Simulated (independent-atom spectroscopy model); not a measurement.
Simulated: angle-resolved photoelectron peak ratio of a uniform film on a substrate, with effective attenuation lengths from TPP-2M inelastic mean free paths (nominal band gaps) corrected for elastic scattering by the single-scattering albedo, Dirac-Hartree-Slater cross sections, magic-angle geometry in the dipole approximation. Angles are from the surface normal. Film NbN (8.2 g/cm³) on Si (2.33 g/cm³), photon energy 1486.7 eV, peaks Nb 3p3/2 (film) and Si 2s (substrate).

Attenuation lengths: 1.47 nm for the film peak in the film, 1.70 nm for the substrate peak in the film and 2.75 nm in the substrate.

**Question.** The model is R = R∞·[1 − exp(−d/(L_f cos θ))]/exp(−d/(L_s cos θ)), with L_f and L_s the lengths of the film and substrate peaks in the film, and R∞ = 2.875 the ratio of the two bulk signals. How thick is the film?

| emission angle (°) | film/substrate ratio |
| --- | --- |
| 0 | 52.9 |
| 10 | 55.4 |
| 20 | 64.3 |
| 30 | 84.5 |
| 40 | 133 |
| 45 | 184 |
| 50 | 280 |

**Answer.** d = 5.0 nm. At normal emission 1 − exp(−d/L_f) = 0.967 and exp(−d/L_s) = 0.0526, which gives R ≈ 52.9.
